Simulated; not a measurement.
A starting guess for CsI:

```
CELL_PARAMETERS angstrom
      4.56670     0.00000     0.00000
      0.00000     4.56670     0.00000
      0.00000     0.00000     4.56670
ATOMIC_POSITIONS crystal
  Cs 0.00000 0.00000 0.00000
  I  0.50000 0.50000 0.50000
```

What pressure does PBE (plane waves, PAW) find here?

0.8 GPa.

Cell and atoms are relaxed under the start's symmetry. What changes?

The volume grows by 6.7 % and the energy changes by -7 meV/atom; space group Pm-3m. Structure at the end of this first relaxation, on a coarse k-mesh:
```
CELL_PARAMETERS angstrom
      4.66629     0.00000     0.00000
      0.00000     4.66629     0.00000
      0.00000     0.00000     4.66629
ATOMIC_POSITIONS crystal
  Cs 0.00000 0.00000 0.00000
  I  0.50000 0.50000 0.50000
```

The cell was relaxed with PBE under the symmetry of its start. Scalar-relativistic: spin–orbit coupling is off unless named, which matters more the heavier the elements.

Potentials: the later of the program's two PAW sets.
